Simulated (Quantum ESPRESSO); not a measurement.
```xyz
10
Lattice="0.0000 4.0972 4.0972 4.0972 0.0000 4.0972 4.0972 4.0972 0.0000" Properties=species:S:1:pos:R:3 pbc="T T T"
Na     6.1459     6.1459     6.1459
Na     2.0486     2.0486     2.0486
Na     4.0972     4.0972     4.0972
Ga     0.0000     0.0000     0.0000
F      1.9091     4.0972     4.0972
F      6.2853     4.0972     4.0972
F      4.0972     1.9091     4.0972
F      4.0972     6.2853     4.0972
F      4.0972     4.0972     1.9091
F      4.0972     4.0972     6.2853
```
Geometry: a computed entry of the Materials Project; it was not checked against measured cells. It is Na3GaF6 in Fm-3m; whether this form has been observed was not checked. Stability against distortions was not tested.

A lattice sum over point charges, one formal value an element (Na +1, Ga +3, F -1), with no Sternheimer factor, costs far less than a self-consistent run. Taken along the main axis of each site's self-consistent tensor, it gives:

```tsv
site	V along that axis, point charges (a.u.)
F (atoms 5, 6, 7, 8, 9, 10)	0.110
```

Task: How do the values of a PBE PAW density (pw.x of a modified build of Quantum ESPRESSO, JTH datasets) with the all-electron reconstruction of Petrilli and co-workers compare?

Result: 
| site | Vzz, PAW (a.u.) | PAW over point charges |
|---|---|---|
| F | 0.804 | 7.3 |
  Cores are frozen. Against all-electron runs on small test molecules, this scheme's |Vzz| missed by −6 to +4 % (−29 % in KF) on F.
